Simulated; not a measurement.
Problem. CsICl₂ in space group R-3m (No. 166; Cs on 3a, I on 3b, Cl on 6c) is relaxed with the unnamed program at the r²SCAN level (PAW). What lattice parameters of the conventional cell result?

Solution. a = 6.350 Å, c = 12.462 Å.

Problem. Give the free coordinates with the occupied sites.

Solution. In one choice of origin and axes:

```tsv
atom	site	symmetry	x	y	z
Cs	3a	-3m	0.0000	0.0000	0.0000
I	3b	-3m	0.0000	0.0000	0.5000
Cl	6c	3m	0.0000	0.0000	0.2946
```

Problem. Is it a metal or does it have a gap at this level?

Solution. A gap of 2.54 eV, indirect.

The first step of the workflow began from a Materials Project structure, measured or hypothetical; the Crystallography Open Database files this formula in space group No. 166, but the cells were not matched. Whether it is the stable phase at ambient conditions was not checked. The r²SCAN relaxation kept the symmetry of its start; whether a distortion lowers the energy is not shown. Scalar-relativistic: spin–orbit coupling is off unless named, which matters more the heavier the elements.

Potentials: the later of the program's two PAW sets.
